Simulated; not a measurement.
What DFT gives for RuF$_{3}$

```xyz
4
Lattice="3.9038 0.0000 0.0000 0.0000 3.9038 0.0000 0.0000 0.0000 3.9038" Properties=species:S:1:pos:R:3 pbc="T T T"
Ru    0.0000    0.0000    0.0000
F     1.9519    0.0000    0.0000
F     0.0000    1.9519    0.0000
F     0.0000    0.0000    1.9519
```

Method: r2SCAN, collinear spin; PAW, plane waves to 500 eV, 6×6×6 Γ-centred mesh, gaussian occupations (width 0.0254 eV), atoms fixed.

Magnetic state (reached from a saved solution, and it need not be the lowest): Ru1 up.

(1) How large are the moments?

(2) What is the formation energy?

(3) Which element gives electrons and which takes them?

(4) Metal or insulator?

Origin: a known structure type with other elements, at an estimated volume, so it need not be a known compound.

Answers

(1) Ru1 +0.96 μB of spin moment in Bader basins; net size 1.16 μB a cell.

(2) -1.71 eV an atom against the elements' usual phases (free molecules for gases, crystals otherwise, with no correction for O₂ or N₂), so it is bound against them; other compounds may still compete. Relaxing would lower it.

(3) Bader charges in e: Ru +1.91, F -0.64. In the mean Ru gives up most and F takes most.

(4) It is a metal, with about 2.4 states/eV a cell as the mean within 0.25 eV of the Fermi level, mostly Ru d (79 %) and F p (19 %).

Timing: the run behind this (4 atoms in its input) needed 80 s on one thread (processor not recorded). The program was a development build.
